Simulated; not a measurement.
With DFT-r²SCAN with PAW potentials, Si2Mo in the hexagonal phase (P6_222; Si on 6j, Mo on 3d) relaxes to a = 4.585 Å, c = 6.577 Å. Its formation energy from the elements is -0.44 eV/atom, with no fitted shifts.

The Kohn–Sham gap is 0.16 eV (indirect). The valence maximum lies at L and the conduction minimum at M (3 equivalent valleys). The screened hybrid HSE06 puts the gap at 0.54 eV. Gap from r²SCAN with spin–orbit coupling: 0.15 eV. The electron mass is 0.33, 0.45, 0.45 mₑ (principal values). The hole mass is 0.44, 0.46, 0.55 mₑ (principal values).

An equation-of-state fit gives a bulk modulus of 2210 kbar. The relaxed-ion elastic constants in GPa are C11 = 441, C12 = 75.6, C13 = 130, C33 = 448, C44 = 157. The elastic constants imply a Debye temperature near 708 K. Perturbation theory gives ε∞ = 26.5 (xx = yy), 23.7 (zz). Letting the ions move raises it to ε0 = 54.9 (xx = yy), 46.8 (zz). Born charges are Si +3.98, Mo -7.96 e. The phonon dispersion is stable (no imaginary branch). Without the LO–TO term the highest mode at Γ lies at 419 cm⁻¹. Bader charges are Si -0.09, Mo +0.19 e.

The first step of the workflow began from a Materials Project structure, measured or hypothetical; the Crystallography Open Database copy checked does not list it. It is not the phase usual at ambient conditions (space group No. 139). Symmetry was held in the r²SCAN relaxation. The run is not spin-polarised. The references are the lowest solids computed at this level, not always the standard phases. Scalar-relativistic: spin–orbit coupling is off unless named, which matters more the heavier the elements.

Potentials: the earlier of the program's two PAW sets. The files were generated under PBE; for other functionals the program regenerates the frozen cores, and for LDA and PBEsol the local potential too.
